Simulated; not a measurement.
Mo2CTe2:
```
CELL_PARAMETERS angstrom
      3.25963     0.00000     0.00000
     -1.62981     2.82292     0.00000
      0.00000     0.00000    39.00000
ATOMIC_POSITIONS crystal
  Te 0.00000 0.00000 0.41888
  Mo 0.66667 0.33333 0.47028
  C  0.00000 0.00000 0.50000
  Mo 0.33333 0.66667 0.52972
  Te 0.00000 0.00000 0.58112
```
The layer is periodic in x and y and isolated along z.

Relaxed with r²SCAN+D4. Special points in fractions of this cell's reciprocal vectors: Γ (0.000, 0.000, 0.000); M (0.500, 0.000, 0.000); K (0.333, 0.333, 0.000).

### Question
List the band energies nearest the Fermi level at these points for r²SCAN+D4 with spin–orbit coupling in a plane-wave PAW code.

### Answer
In eV from the Fermi level; about four levels below and three above (degenerate sets whole), none deeper than 8.9 eV; points with the same levels are listed once.

| k | below | above |
|---|---|---|
| Γ | -0.69 -0.69 -0.52 -0.52 | 2.28 2.28 2.79 2.79 |
| M | -1.84 -1.84 -1.08 -1.08 | 0.60 0.60 1.03 1.03 |
| K | -1.54 -1.54 -1.39 -1.39 | 0.64 0.64 0.68 0.68 |

The layer is a metal in this calculation: bands cross the Fermi level away from these three points, so the levels above don't show a band gap.

Space group P-3m1 (M2XT2 MXene (hcp sites)-type). The layer was typed in or built on a layer type; whether it exists free-standing was not checked. The cell was relaxed with r²SCAN+D4 under the symmetry of its start; its stability against distortions is not shown here. No spin polarisation was allowed.

Potentials: the later of the program's two PAW sets.
